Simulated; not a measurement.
A: ZnCu (CsCl type), a = b = c = 2.9638 Å, α = β = γ = 90.00°
B: CsCl (CsCl type), a = b = c = 4.205 Å, α = β = γ = 90.00°
C: TiN (rock salt), a = b = c = 4.247 Å, α = β = γ = 90.00°
D: Sn (diamond), a = b = c = 6.6554 Å, α = β = γ = 90.00°

Scan: energy against volume (even scaling of the relaxed cell, symmetry kept). All come from one method, each on a k mesh of its own. All were relaxed with their symmetry unable to fall. The relaxation of TiN began in Pnma and ended in this group. The relaxed volume of Sn is well above the measured one; the method has no dispersion term. TiN is run without spin polarisation. ZnCu is run without spin polarisation.

### Question
Rank these by bulk modulus (fitted) (lowest first), as PBE (plane waves to 420 eV, PAW, scalar-relativistic) gives it.

### Answer
B (14.4 GPa), D (35.7 GPa), A (114 GPa), C (276 GPa)

(Under strain, the slope of the energy per volume gives the stress and its curvature an elastic modulus.)
